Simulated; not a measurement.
CdSiP$_{2}$:
```
CELL_PARAMETERS angstrom
     -2.84718     2.84718     5.24074
      2.84718    -2.84718     5.24074
      2.84718     2.84718    -5.24074
ATOMIC_POSITIONS crystal
  Cd 0.75000 0.25000 0.50000
  Cd 0.00000 0.00000 0.00000
  Si 0.25000 0.75000 0.50000
  Si 0.50000 0.50000 0.00000
  P  0.17117 0.12500 0.54617
  P  0.57883 0.62500 0.45383
  P  0.37500 0.82883 0.95383
  P  0.87500 0.42117 0.04617
```

Tensor components refer to the Cartesian frame of this cell.

Problem. Give the high-frequency dielectric tensor and the Born effective charge tensors of the independent atoms from DFPT, DFT-r²SCAN with PAW potentials.

Solution. 
ε∞:
```
9.71  0.00  0.00
0.00  9.71  0.00
0.00  0.00  9.42
```
Z* of atom 1 (Cd), rows: field, columns: displacement, in e:
```
 2.18  -0.03   0.00
 0.03   2.18   0.00
 0.00   0.00   1.68
```
Z* of atom 3 (Si), rows: field, columns: displacement, in e:
```
 2.27  -0.11   0.00
 0.11   2.27   0.00
 0.00   0.00   2.49
```
Z* of atom 5 (P), rows: field, columns: displacement, in e:
```
-2.28   0.00  -0.38
 0.00  -2.16   0.00
-0.25   0.00  -2.08
```

Space group I-42d (chalcopyrite). The cell was relaxed with r²SCAN under the symmetry of its start. Spin–orbit coupling is left out wherever it is not named.

Potentials: the later of the program's two PAW sets.
